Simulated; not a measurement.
BaF2:
```
BaF2
1.0
    4.39079     0.00000     0.00000
   -2.19539     3.80253     0.00000
    0.00000     0.00000     6.18146
Ba F
2 4
Direct
  0.33333   0.66667   0.25000
  0.66667   0.33333   0.75000
  0.00000   0.00000   0.50000
  0.00000   0.00000   0.00000
  0.66667   0.33333   0.25000
  0.33333   0.66667   0.75000
```

Relaxed with HSE06. Special points in fractions of this cell's reciprocal vectors: Γ (0.000, 0.000, 0.000); M (0.500, 0.000, 0.000); K (0.333, 0.333, 0.000); A (0.000, 0.000, 0.500); L (0.500, 0.000, 0.500); H (0.333, 0.333, 0.500).

**Question.** List the band energies nearest the valence-band maximum at these points for HSE06 in a plane-wave PAW code.

**Answer.** In eV from the valence-band maximum; about four levels below and three above (degenerate sets whole), none deeper than 8.9 eV; points with the same levels are listed once.

| k | below | above |
|---|---|---|
| Γ | -0.90 -0.90 -0.19 -0.19 0.00 | 8.21 9.10 9.10 |
| M | -0.79 -0.64 -0.38 -0.16 | 9.22 9.42 9.54 |
| K | -0.60 -0.60 -0.58 -0.58 -0.20 | 8.18 9.80 9.80 |
| A | -0.45 -0.45 -0.45 -0.45 | 10.48 10.48 10.48 10.48 |
| L | -0.57 -0.57 -0.48 -0.48 | 9.58 9.58 10.63 10.63 |
| H | -0.53 -0.53 -0.52 -0.52 | 9.83 9.83 10.13 10.13 |

Space group P6_3/mmc. The workflow started from a Materials Project entry (that database holds measured and hypothetical structures alike); the Crystallography Open Database copy checked does not list it. It is not the phase usual at ambient conditions (space group No. 225). The HSE06 relaxation kept the symmetry of its start; whether a distortion lowers the energy is not shown. The hybrid was solved on a coarse mesh, the path and, where they were found, the r²SCAN edge points; its band edges are the extreme levels among these. Spin–orbit coupling is left out wherever it is not named.

Potentials: the later of the program's two PAW sets.
